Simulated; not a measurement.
Mn:
```yaml
crystal:
  lattice:
    - [3.08919, 0.00000, 0.00000]
    - [0.00000, 3.08919, 0.00000]
    - [0.00000, 0.00000, 3.08919]
  atoms:
    - { symbol: Mn, position: [0.00000, 0.00000, 0.00000], spin: 4.0 }
    - { symbol: Mn, position: [0.50000, 0.50000, 0.50000], spin: -4.0 }
```

Relaxed with r²SCAN+D4. Special points in fractions of this cell's reciprocal vectors: Γ (0.000, 0.000, 0.000); X (0.000, 0.500, 0.000); M (0.500, 0.500, 0.000); R (0.500, 0.500, 0.500).

Task: List the band energies nearest the Fermi level at these points for the unnamed program at the r²SCAN+D4 level (PAW).

Result: In eV from the Fermi level; about four levels below and three above (degenerate sets whole), none deeper than 8.9 eV; points with the same levels are listed once.

```csv
k,below,above
Γ ↑,-4.92 -4.92 -3.06 -3.06 -3.06,0.91 0.91 2.11 2.11 2.11
X ↑,-3.41 -3.41 -2.84 -1.63,0.29 0.78 0.78
M ↑,-2.60 -1.05 -0.87 -0.87,1.25 1.93 1.93
R ↑,-2.57 -2.57 -1.60 -1.60 -1.60,2.86 2.86 6.74 6.74 6.74
```

Space group Im-3m (bcc (W type)). This is a known high-temperature phase of the composition, computed here at zero pressure and temperature. The cell was relaxed with r²SCAN+D4 under the symmetry of its start, as lowered by the spin order; its stability against distortions is not shown here. Magnetic state: antiferromagnetic, chosen from 3 collinear starts compared on coarse meshes (ties went to the first, and starts can fall back to one state), not a proven ground state. Other orbital occupations within this spin state were not tried. The pairwise dispersion correction was not fitted to metals. Point labels and valley counts follow the cell and symmetry of the run, lower than the named group.

Potentials: the later of the program's two PAW sets.
